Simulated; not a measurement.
MoS2 (P6_3/mmc), relaxed and computed with several functionals (plane waves, PAW). The conduction band minimum lies at the corner of the hexagonal zone with r²SCAN+D4, but about midway between Γ and K with PBE+D3(BJ) and LDA, so the electron masses belong to different valleys.

```json
[
 {"functional": "r²SCAN+D4", "a (Å)": "3.177", "c (Å)": "12.581", "V (Å³/atom)": "18.33", "gap (eV)": "1.05", "ΔH_f (eV/atom)": "-0.99", "electron conductivity mass (mₑ)": "0.72"},
 {"functional": "PBE+D3(BJ)", "a (Å)": "?", "c (Å)": "?", "V (Å³/atom)": "?", "gap (eV)": "?", "ΔH_f (eV/atom)": "?", "electron conductivity mass (mₑ)": "?"},
 {"functional": "LDA", "a (Å)": "3.128", "c (Å)": "12.199", "V (Å³/atom)": "17.23", "gap (eV)": "0.81", "ΔH_f (eV/atom)": "-1.01", "electron conductivity mass (mₑ)": "0.58"}
]
```

Q: What belongs in the gaps?

A: 
- PBE+D3(BJ), a (Å): 3.156
- PBE+D3(BJ), c (Å): 12.128
- PBE+D3(BJ), V (Å³/atom): 17.44
- PBE+D3(BJ), gap (eV): 0.82
- PBE+D3(BJ), ΔH_f (eV/atom): -0.93
- PBE+D3(BJ), electron conductivity mass (mₑ): 0.62

Not the usual ambient phase: MoS2, P6_3/mmc (Mo on 2b, S on 4f). Weakly bound layers, chains or molecules computed without a dispersion correction, so cells and soft constants are ill determined: MoS2, P6_3/mmc (Mo on 2b, S on 4f) with LDA. All cells were relaxed under the symmetry of their starts (and spin orders); stability against distortions was not tested throughout. Named crystals with no word on spin ran without spin polarisation. Scalar-relativistic: spin–orbit coupling is off unless named, which matters more the heavier the elements.

Potentials: the earlier of the program's two PAW sets. The files were generated under PBE; for other functionals the program regenerates the frozen cores, and for LDA and PBEsol the local potential too.

The program is a plane-wave DFT code.

Formation energies count from the lowest solids of the elements computed at the same level, not from gases.
